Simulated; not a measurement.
Mo2N:
```
CELL_PARAMETERS angstrom
     -2.09549     2.09549     3.95359
      2.09549    -2.09549     3.95359
      2.09549     2.09549    -3.95359
ATOMIC_POSITIONS crystal
  Mo 0.98921 0.48921 0.50000
  Mo 0.23921 0.23921 0.00000
  Mo 0.76079 0.76079 0.00000
  Mo 0.51079 0.01079 0.50000
  N  0.25000 0.75000 0.50000
  N  0.50000 0.50000 0.00000
```

Relaxed with LDA. Special points in fractions of this cell's reciprocal vectors: Γ (0.000, 0.000, 0.000); X (0.000, 0.000, 0.500); P (0.250, 0.250, 0.250); N (0.000, 0.500, 0.000); M (0.500, 0.500, -0.500); S (0.320, 0.680, -0.320); S0 (-0.320, 0.320, 0.320); R (-0.140, 0.140, 0.500); G (0.500, 0.500, -0.140).

Question: List the band energies nearest the Fermi level at these points for the unnamed program at the LDA level (PAW).

Answer: In eV from the Fermi level; about four levels below and three above (degenerate sets whole), none deeper than 8.9 eV; points with the same levels are listed once.

| k | below | above |
|---|---|---|
| Γ | -0.98 -0.98 -0.62 -0.62 -0.39 | 0.29 1.79 2.53 |
| X | -2.02 -2.02 -1.69 -1.69 | 0.07 0.07 1.55 1.55 |
| P | -1.54 -1.54 -1.28 -1.28 | 0.75 0.75 1.09 1.09 |
| N | -1.95 -0.75 -0.39 -0.13 | 0.29 1.15 1.23 |
| M | -3.88 -3.88 -0.03 -0.03 | 0.17 0.17 0.59 0.59 |
| S | -1.31 -1.24 -0.34 -0.21 | 0.95 1.22 1.28 |
| R | -2.55 -2.55 -1.79 -1.79 | 0.47 0.47 1.12 1.12 |

Space group I4_1/amd (anti-anatase). The first step of the workflow began from a Materials Project structure, measured or hypothetical; the Crystallography Open Database files this formula in space group No. 141, but the cells were not matched. Whether it is the stable phase at ambient conditions was not checked. The LDA relaxation kept the symmetry of its start; of distortions, only those at the zone centre were tested, and some modes there are weakly imaginary. The run is not spin-polarised. Spin–orbit coupling is left out wherever it is not named.

Potentials: the earlier of the program's two PAW sets. The files were generated under PBE; for other functionals the program regenerates the frozen cores, and for LDA and PBEsol the local potential too.
